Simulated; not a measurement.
Starting cell, CdI2 (CdI2 type):

```yaml
crystal:
  lattice:
    - [4.24228, 0.00000, 0.00000]
    - [-2.12114, 3.67393, 0.00000]
    - [0.00000, 0.00000, 6.82527]
  atoms:
    - { symbol: Cd, position: [0.00000, 0.00000, 0.00000] }
    - { symbol: I, position: [0.33333, 0.66667, 0.25350] }
    - { symbol: I, position: [0.66667, 0.33333, 0.74650] }
```

In each cell atom 2 (I, nearest neighbour Cd at 2.999 Å; its periodic images, 4.2 Å or more away, move with it) moves by s·(0.577, 0.577, 0.577) (along Cartesian [111]), the rest being held.

Computed with PBE-D3(BJ) (plane waves to 420 eV, PAW, scalar-relativistic). k mesh 7×7×4 (Γ-centred), Fermi-Dirac smearing 0.05 eV. F∥ is the force on the atom along that direction. CdI2 was relaxed with its symmetry unable to fall. Spin-orbit coupling is left out, though I is heavy. The PAW data are the program's earlier set.

```tsv
s (Å)	F∥ (eV/Å)
-0.300	0.919
-0.240	0.686
-0.180	0.480
-0.120	0.298
-0.060	0.139
0.000	0.000
0.060	-0.122
0.120	-0.227
0.180	-0.318
0.240	-0.397
0.300	-0.465
```

Task: What is the force constant k = d²E/ds² of this move at s = 0?

Result: 2.17 eV/Å². The forces along the line at the two nearest points give (0.139 − (-0.122)) / (2·0.060) = 2.18 eV/Å²; the next pair corrects for the finite step.

(For displaced atoms, the force is minus the slope of the energy, and its curvature is a force constant, which sets phonon frequencies.)
